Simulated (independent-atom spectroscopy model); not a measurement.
**Electron backscattering and penetration of HfTaCN**

Material: HfTaCN, density 13.831 g/cm³ (from a DFT-relaxed cell). Simulated by single-scattering Monte Carlo in a thick homogeneous target (6000 tracks per energy, so values carry statistical noise): Dirac partial-wave elastic cross sections of free atoms and continuous slowing down by the Joy-Luo formula, without straggling or secondary electrons. Tracks are followed down to 3 % of the beam energy or 100 eV, whichever is larger.

Beam tilt 30° from the normal.

| beam (keV) | backscatter coefficient | mean exit energy / beam energy | depth holding 99 % of tracks (nm) | median deposition depth (nm) | radius holding 90 % of exits (nm) |
| --- | --- | --- | --- | --- | --- |
| 2 | 0.42 | 0.72 | 27 | 6.9 | 12 |
| 7 | 0.46 | 0.76 | 140 | 40 | 71 |
| 50 | 0.50 | 0.78 | 3000 | 830 | 1600 |

Run: 1.4 s of CPU time on 1 thread of Intel(R) Xeon(R) Processor @ 2.60GHz (shared host), peak memory 0.87 GiB.
